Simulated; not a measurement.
## How far is this LaHg from the hull?

All numbers below come from DFT PBE, scalar-relativistic, plane waves, PAW. Settings: cutoff 420 eV, Γ-centred meshes spaced at most about 0.3 Å⁻¹, and about 0.25 Å⁻¹ or finer for metals (2π included), Gaussian smearing. No spin polarisation.

The zero of energy is the elements' standard structures at the same level; no fitted shifts are applied. The references include crystalline Hg.

Temperature and zero-point effects are left out. These runs have no spin–orbit coupling, which can matter for Hg.

The competitors are the elements and 3 reference phases of this chemical system (from databases or known types: LaHg, LaHg2, LaHg3), relaxed at the same level; other known phases may be missing.

The candidate was reached from: random cell.

Space group R-3m:H (No. 166). a = 3.960 Å, b = 3.960 Å, c = 14.432 Å, α = 90.00°, β = 90.00°, γ = 120.00°
| atom | site | symmetry | x | y | z |
| --- | --- | --- | --- | --- | --- |
| La | 3a | -3m | 0.0000 | 0.0000 | 0.0000 |
| Hg | 3b | -3m | 0.3333 | 0.6667 | 0.1667 |

Question: Where does it stand against these competitors?

Answer: Not the lowest form: another structure of the same formula lies lower. Its formation energy is -0.340 eV/atom. The lowest competing phase at this composition is this:

```json
{"phase": "LaHg", "space group": "Pm-3m (No. 221)", "source": "Materials Project", "share of atoms": "1.0000", "ΔE_f (eV/atom)": "-0.508"}
```

The candidate lies 168 meV/atom above this phase. The candidate matches no cell in the subsets of the Crystallography Open Database and the Materials Project at hand. It is metastable at best. Whether it is a true minimum wasn't tested by phonons. It has the CuPt (L1_1) type.
